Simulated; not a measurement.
Input:

Input:
```yaml
crystal:
  lattice:
    - [6.2336795762, 0.0, 0.0]
    - [0.0, 3.2178161032, 0.0]
    - [0.0, 0.0, 5.363263123]
  atoms:
    - { symbol: B, position: [0.1626438554, 0.25, 0.399658206] }
    - { symbol: B, position: [0.3373561446, 0.75, 0.899658206] }
    - { symbol: B, position: [0.8373561446, 0.75, 0.600341794] }
    - { symbol: B, position: [0.6626438554, 0.25, 0.100341794] }
    - { symbol: P, position: [0.8385017403, 0.25, 0.392447924] }
    - { symbol: P, position: [0.6614982597, 0.75, 0.892447924] }
    - { symbol: P, position: [0.1614982597, 0.75, 0.607552076] }
    - { symbol: P, position: [0.3385017403, 0.25, 0.107552076] }
kpoints:
  mp_grid: { grid: [5, 9, 5] }
hamiltonian:
  xc: r2scan
  dispersion: d4
  pseudopotentials: { paw: { folder: ./paw }, kind: paw }
scf:
  occupations: { method: gaussian, width: 0.01 }
relax:
  f_tol: 0.002
  max_steps: 60
  cell: { stress_tol: 0.015 }
output: { eigenvalues: true }
```

Output (shortened):

```
Pseudopotential: B, paw, valence charge 3
Pseudopotential: P, paw, valence charge 5
Functional definition: r2SCAN
Crystal: 8 atoms, lattice volume = 107.581 Å³
Basis set: ecut = 500 eV, 2703 PW (Γ), exchange–correlation on 192×96×160 points (64 copies of the dense FFT grid, shifted against one another)
Bands: 24, of which v1, the nominal top of the filled ones, is band 16 counted from 1 (15 counted from 0)
Symmetry: 8 space group operations
Space group: Pnma (ITA 62), of the structure as read, at distance tolerance 4.8e-5 Å
k-points: 45 of 225
SCF iter   1: F=—  HF=-3667.402478 eV  |F-HF|=—  |Δ(HF+E_count)|=         —  Δρ=8.12e-2  dr2=8.55e0  dr2_τ=8.75e-1  ethr=3.10e-3  ⟨swp⟩=8.4  Hψ=7117  notcnv=0
preconditioner: auto → none
SCF iter   2: F=—  HF=-3665.294763 eV  |F-HF|=—  |Δ(HF+E_count)|=    2.11e0  Δρ=2.83e-2  dr2=6.08e-1  dr2_τ=6.02e-2  ethr=3.10e-3  ⟨swp⟩=3.2  Hψ=2640  notcnv=0  defer=122
SCF iter   3: F=—  HF=-3665.300952 eV  |F-HF|=—  |Δ(HF+E_count)|=   6.19e-3  Δρ=1.15e-2  dr2=8.99e-2  dr2_τ=4.17e-3  ethr=1.90e-3  ⟨swp⟩=3.0  Hψ=1845  notcnv=0  defer=122
SCF iter   4: F=—  HF=-3665.309705 eV  |F-HF|=—  |Δ(HF+E_count)|=   8.75e-3  Δρ=1.50e-3  dr2=1.41e-3  dr2_τ=5.20e-5  ethr=2.81e-4  ⟨swp⟩=3.5  Hψ=1934  notcnv=0  defer=122
SCF iter   5: F=—  HF=-3665.310067 eV  |F-HF|=—  |Δ(HF+E_count)|=   3.62e-4  Δρ=1.57e-4  dr2=3.46e-5  dr2_τ=1.14e-6  ethr=4.40e-6  ⟨swp⟩=2.7  Hψ=1812  notcnv=0  defer=122
SCF iter   6: F=—  HF=-3665.310061 eV  |F-HF|=—  |Δ(HF+E_count)|=   6.38e-6  Δρ=5.24e-5  dr2=1.43e-6  dr2_τ=6.98e-8  ethr=1.08e-7  ⟨swp⟩=2.2  Hψ=1809  notcnv=0  defer=122
SCF iter   7: F=-3665.310062 eV  HF=-3665.310062 eV  |F-HF|=4.12e-8  |Δ(HF+E_count)|=   1.20e-6  Δρ=9.84e-6  dr2=4.52e-8  dr2_τ=2.67e-9  ethr=3.13e-10  ⟨swp⟩=15.3  Hψ=7657  notcnv=0
SCF 1 converged in 7 iterations: F = -3665.310062 eV  dr2 = 4.52e-8
relax step   1: F+E_penalty+E_count = -3665.31006229 eV  Δ(F+E_penalty+E_count) = +0.000e0 eV  max|allowed force component| = 5.396e-3 eV/Å  Δτ_max = 0.0000 Å  P = -0.022 GPa  Ω = 107.581 Å³  (7 SCF iters, dr2 threshold 1.00e-7 eV, accepted)
Crystal: 8 atoms, lattice volume = 107.570 Å³
Basis set: ecut = 500 eV, 2711 PW (Γ), exchange–correlation on 192×96×160 points (64 copies of the dense FFT grid, shifted against one another)
iter 1 solved again at ethr=1.54e-8 eV; its pass at ethr=3.10e-3 eV (dr2=4.91e-6 eV) is discarded
SCF iter   1: F=—  HF=-3665.310070 eV  |F-HF|=—  |Δ(HF+E_count)|=         —  Δρ=6.93e-5  dr2=5.23e-6  dr2_τ=1.77e-6  ethr=1.54e-8  ⟨swp⟩=3.0  Hψ=6678  notcnv=0
preconditioner: auto → none
SCF iter   2: F=—  HF=-3665.310070 eV  |F-HF|=—  |Δ(HF+E_count)|=   4.66e-7  Δρ=3.00e-5  dr2=4.57e-7  dr2_τ=1.16e-8  ethr=1.54e-8  ⟨swp⟩=2.0  Hψ=1617  notcnv=0
SCF iter   3: F=—  HF=-3665.310071 eV  |F-HF|=—  |Δ(HF+E_count)|=   1.35e-7  Δρ=1.24e-5  dr2=7.02e-8  dr2_τ=1.86e-9  ethr=1.43e-9  ⟨swp⟩=2.4  Hψ=1786  notcnv=0
SCF iter   4: F=-3665.310071 eV  HF=-3665.310071 eV  |F-HF|=2.14e-10  |Δ(HF+E_count)|=   3.91e-8  Δρ=1.45e-6  dr2=1.42e-9  dr2_τ=8.52e-11  ethr=1.85e-11  ⟨swp⟩=5.0  Hψ=5486  notcnv=0
SCF 2 converged in 4 iterations: F = -3665.310071 eV  dr2 = 1.42e-9
relax step   2: F+E_penalty+E_count = -3665.31007061 eV  Δ(F+E_penalty+E_count) = -8.323e-6 eV  max|allowed force component| = 2.927e-3 eV/Å  Δτ_max = 0.0006 Å  P = -0.006 GPa  Ω = 107.570 Å³  energy of the carried Pulay correction = +9.555e-7 eV  (4 SCF …
Crystal: 8 atoms, lattice volume = 107.569 Å³
iter 1 solved again at ethr=6.95e-10 eV; its pass at ethr=3.10e-3 eV (dr2=2.22e-7 eV) is discarded
SCF iter   1: F=—  HF=-3665.310072 eV  |F-HF|=—  |Δ(HF+E_count)|=         —  Δρ=1.58e-5  dr2=2.21e-7  dr2_τ=7.54e-8  ethr=6.95e-10  ⟨swp⟩=3.0  Hψ=6630  notcnv=0
preconditioner: auto → none
SCF iter   2: F=—  HF=-3665.310072 eV  |F-HF|=—  |Δ(HF+E_count)|=   7.38e-8  Δρ=7.06e-6  dr2=2.67e-8  dr2_τ=8.63e-10  ethr=6.91e-10  ⟨swp⟩=2.4  Hψ=1733  notcnv=0
SCF iter   3: F=—  HF=-3665.310072 eV  |F-HF|=—  |Δ(HF+E_count)|=   9.75e-9  Δρ=2.32e-6  dr2=2.70e-9  dr2_τ=1.07e-10  ethr=8.35e-11  ⟨swp⟩=2.0  Hψ=1798  notcnv=0
SCF iter   4: F=-3665.310072 eV  HF=-3665.310072 eV  |F-HF|=2.46e-11  |Δ(HF+E_count)|=   1.54e-9  Δρ=3.13e-7  dr2=5.82e-11  dr2_τ=2.59e-12  ethr=2.27e-12  ⟨swp⟩=5.9  Hψ=4397  notcnv=0
SCF 3 converged in 4 iterations: F = -3665.310072 eV  dr2 = 5.82e-11
relax step   3: F+E_penalty+E_count = -3665.31007246 eV  Δ(F+E_penalty+E_count) = -1.846e-6 eV  max|allowed force component| = 9.567e-4 eV/Å  Δτ_max = 0.0002 Å  P = -0.004 GPa  Ω = 107.569 Å³  energy of the carried Pulay correction = +9.873e-7 eV  (4 SCF …
Crystal: 8 atoms, lattice volume = 107.569 Å³
iter 1 solved again at ethr=1.29e-6 eV; its pass at ethr=3.10e-3 eV (dr2=4.14e-4 eV) is discarded
SCF iter   1: F=—  HF=-3665.310070 eV  |F-HF|=—  |Δ(HF+E_count)|=         —  Δρ=1.02e-6  dr2=8.03e-10  dr2_τ=8.23e-11  ethr=1.29e-6  ⟨swp⟩=3.8  Hψ=10685  notcnv=0
preconditioner: auto → none
SCF iter   2: F=—  HF=-3665.310071 eV  |F-HF|=—  |Δ(HF+E_count)|=   9.03e-7  Δρ=5.48e-7  dr2=2.93e-10  dr2_τ=6.20e-11  ethr=2.51e-12  ⟨swp⟩=5.5  Hψ=3592  notcnv=0
SCF iter   3: F=—  HF=-3665.310071 eV  |F-HF|=—  |Δ(HF+E_count)|=  3.23e-11  Δρ=3.24e-7  dr2=8.21e-11  dr2_τ=8.16e-12  ethr=1.00e-12  ⟨swp⟩=1.8  Hψ=1381  notcnv=0
SCF iter   4: F=—  HF=-3665.310071 eV  |F-HF|=—  |Δ(HF+E_count)|=  1.82e-12  Δρ=1.05e-7  dr2=8.67e-12  dr2_τ=5.37e-13  ethr=1.00e-12  ⟨swp⟩=1.0  Hψ=1080  notcnv=0
SCF iter   5: F=-3665.310071 eV  HF=-3665.310071 eV  |F-HF|=2.27e-12  |Δ(HF+E_count)|=  3.64e-12  Δρ=1.94e-8  dr2=3.57e-13  dr2_τ=1.17e-14  ethr=1.00e-12  ⟨swp⟩=7.6  Hψ=5422  notcnv=0
SCF 4 converged in 5 iterations: F = -3665.310071 eV  dr2 = 3.57e-13
relax step   4: F+E_penalty+E_count = -3665.31007124 eV  Δ(F+E_penalty+E_count) = +1.216e-6 eV  max|allowed force component| = 9.585e-4 eV/Å  Δτ_max = 0.0000 Å  P = -0.004 GPa  Ω = 107.569 Å³  stress off target by 7.15e-3 GPa  SCF on the basis re-selected at …
basis re-selected at this cell: Δ(F+E_penalty+E_count) = +1.216e-6 eV, ΔP =  0.000 GPa vs the last step
the relaxation is at rest under the 8 symmetry operations that the run kept from its start: a minimum is not shown …
SCF converged after 5 iterations
Stability not checked: this state was not tested for a lower state beside it, because too few of the mixer's solves of this state at the end of the SCF gave a …
Free energy (F): -3665.310071 eV
Harris-Foulkes:  -3665.310071 eV  (|F-HF|=2.27e-12)
Internal energy: -3665.310071 eV  (E = F + TS)
E sigma→0 (E₀):  -3665.310071 eV
Fermi energy:    8.225994 eV
--- Per-component energies (eV) ---
  E_band       = 20.734211
  E_kinetic    = 481.713911
  E_local      = -457.189024  (includes V_loc(G=0)·N_el)
  E_nonlocal   = 156.215056
  E_hartree    = 147.708844
  E_xc         = -404.570799
  E_vxc        = -434.644459  (∫ρ·V_xc dr)
  E_paw        = -2582.574674  (= ΣΔE_a)
  E_vpaw       = -40.987486  (= ΣTr[D̂ρ^β])
  E_aug_tail   = 0.000001  (compensation charges beyond the density's cutoff)
  E_vtau       = 20.208520  (kinetic-family band-sum trace: ∫τ·v_τ [+ j·A + Jᵃ·Aᵃ] dr)
  E_ewald      = -1005.233133
  E_disp       = -0.943115  (pairwise vdW)
  E_core_change = -0.437138  (= ΣΔE_core)
  E_smearing   =  0.000000  (= −TS)
  E_closure    = 0.000000  (closes the sum)
  Σ components = -3665.310071   (vs F -3665.310071, Δ=0.00e0)
  [band-id]    e_kinetic+e_local+e_nonlocal+2·e_hartree+e_vxc+e_vpaw+e_augmentation_tail+e_vtau = 20.734207   (vs E_band 20.734211, Δ=-3.80e-6)
--- Forces (eV/Å), atoms counted from 1 ---
  atom   1  B     -0.00039049     0.00000000     0.00044789
  atom   2  B      0.00039049     0.00000000     0.00044789
  atom   3  B      0.00039049     0.00000000    -0.00044789
  atom   4  B     -0.00039049     0.00000000    -0.00044789
  atom   5  P      0.00095847     0.00000000     0.00048739
  atom   6  P     -0.00095847     0.00000000     0.00048739
  atom   7  P     -0.00095847     0.00000000    -0.00048739
  atom   8  P      0.00095847     0.00000000    -0.00048739
  max |Σ_I F_I| component: 2.28e-18 eV/Å
--- Stress (GPa, compression-positive) ---
       -0.003012       0.000000       0.000000
        0.000000      -0.007147       0.000000
        0.000000       0.000000      -0.002259
  P = ⅓ Tr σ = -0.0041 GPa (-0.041 kbar)
--- Band table (eV; the first three rows and the last of 45) ---
  k-point 0: bands = ["-8.7146", "-6.8089", "-5.6141", "-3.5125", "-0.9803", "-0.5609", "0.7696", "1.4073", "2.0905", "2.9238", "4.5788", "5.4190", "6.5078", "6.6566", "7.0276", "7.8150", "9.0381", "9.6160", "9.6685", "10.9087", "11.6401", "11.9380", "12.5875", "12.9049"]
  k-point 1: bands = ["-8.5799", "-7.0691", "-5.4507", "-3.6465", "-1.7675", "-0.0054", "0.8181", "1.8761", "3.0033", "3.0462", "4.3668", "5.5727", "5.8955", "6.0847", "6.7164", "7.4407", "9.0996", "9.4655", "9.5810", "11.2523", "11.4133", "12.0821", "13.0087", "13.3034"]
  k-point 2: bands = ["-8.1959", "-7.6352", "-4.9758", "-4.2668", "-1.6979", "-0.9931", "2.6070", "3.1062", "3.3921", "3.8863", "4.3243", "4.4150", "4.7700", "5.7526", "6.0188", "6.6984", "9.1318", "9.3608", "9.8635", "10.6451", "12.1463", "12.4681", "12.9733", "13.3410"]
  k-point 44: bands = ["-5.6269", "-5.4551", "-4.5676", "-4.4243", "-1.6863", "-1.4781", "-0.7400", "-0.5135", "2.4029", "2.9021", "3.3600", "3.6363", "3.8333", "4.3136", "4.6633", "5.0206", "10.0805", "10.4554", "11.0070", "11.2387", "11.6474", "12.1824", "12.7756", "12.9047"]
--- Relaxed structure (3 steps of the walk, 3 accepted, 1 SCFs on fresh bases) ---
  F+E_penalty+E_count = -3665.31007124 eV   max|allowed force component| = 9.585e-4 eV/Å   (the final SCF, on the basis selected at the relaxed cell)
  cell:  # Å, volume = 107.5694 Å³
    - [6.233947337831146, 0.0, 0.0]
    - [0.0, 3.2173528546946235, 0.0]
    - [0.0, 0.0, 5.363235966203771]
  atoms:
    - { symbol: B, position: [0.16259156707400357, 0.24999999999999994, 0.39969924617346075] }
    - { symbol: B, position: [0.33740843292599637, 0.7499999999999998, 0.8996992461734608] }
    - { symbol: B, position: [0.8374084329259962, 0.7499999999999998, 0.6003007538265392] }
    - { symbol: B, position: [0.6625915670740035, 0.24999999999999994, 0.10030075382653927] }
    - { symbol: P, position: [0.8384878561608669, 0.24999999999999994, 0.3923717361619673] }
    - { symbol: P, position: [0.6615121438391328, 0.7499999999999998, 0.8923717361619672] }
    - { symbol: P, position: [0.16151214383913298, 0.7499999999999998, 0.6076282638380328] }
    - { symbol: P, position: [0.33848785616086696, 0.24999999999999994, 0.10762826383803265] }
```

Cost: about 60 core-seconds (a rough figure) on shared cores.

The start of the workflow was typed in or built on a structure type; neither database checked (COD, Materials Project) lists it. It is not the phase usual at ambient conditions (space group No. 216). Symmetry was held in the r²SCAN+D4 relaxation; its stability against distortions is not shown here.

Potentials: the earlier of the program's two PAW sets. The files were generated under PBE; for other functionals the program regenerates the frozen cores, and for LDA and PBEsol the local potential too.

The program is a plane-wave DFT code.
